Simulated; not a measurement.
Relaxed VN (rock salt):

```xyz
2
Lattice="0.0000 2.0584 2.0584 2.0584 0.0000 2.0584 2.0584 2.0584 0.0000" Properties=species:S:1:pos:R:3 pbc="T T T"
N      0.0000     0.0000     0.0000
V      2.0584     2.0584     2.0584
```

In each cell atom 2 (V, nearest neighbour N at 2.058 Å; its periodic images, 2.9 Å or more away, move with it) moves by s·(0.707, 0.707, 0.000) (along Cartesian [110]), the rest being held.

The numbers are results of PBE (plane waves to 420 eV, PAW, scalar-relativistic), not measurements. k mesh 16×16×16 (Γ-centred), Fermi-Dirac smearing 0.05 eV. E stands for the smeared free energy. With partly filled bands, energies and forces of such displacements shift with the k mesh and the smearing. VN is run without spin polarisation. VN was relaxed with its symmetry unable to fall. ΔE is measured from the undisplaced structure.

The scan covers s from -0.410 to 0.410 Å in 11 points.

Problem. Is the energy the same for equal positive and negative displacements?

Solution. Even: the same for both signs. With its periodic images moving along, the atom's site symmetry in this cell is m-3m.

Problem. What is the energy change at s = 0.410 Å?

Solution. 651 meV/cell.

Problem. What force acts on the atom along the line at s = -0.410 Å?

Solution. 3.62 eV/Å.

Problem. What is the force constant k = d²E/ds² of this move at s = 0?

Solution. 5.06 eV/Å².

Problem. With two atoms in the cell this is the zone-centre optical mode. What wavenumber follows?

Solution. 354 cm⁻¹.

(For displaced atoms, the force is minus the slope of the energy, and its curvature is a force constant, which sets phonon frequencies.)
